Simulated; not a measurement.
Relaxed candidate structures of Ti:

A. P6/mmm (No. 191), hP3; a = 4.514 Å, b = 4.514 Å, c = 2.799 Å, α = 90.00°, β = 90.00°, γ = 120.00°; Ti 2d (0.333, 0.667, 0.500); Ti 1a (0.000, 0.000, 0.000)

B. Fm-3m (No. 225), cF4, fcc (Cu type); a = b = c = 4.056 Å, α = β = γ = 90.00°; Ti 4a (0.000, 0.000, 0.000)

Task: Order them by energy per atom (lowest first) at the level PBEsol (plane waves to 420 eV, PAW, scalar-relativistic).

Result: A (reference, the lowest among the structures calculated here), B (+0.07 eV/atom)

Each run could gain symmetry but not lose that of its start, so entries can be saddle points. A is the ω phase of titanium, known from high pressure; B is titanium on the fcc lattice, which is not a stable bulk phase. The hcp phase, found at ambient conditions, is not among the candidates. Static energies at zero pressure. The runs use different k-meshes, so differences are rounded accordingly. No spin polarisation in the result.
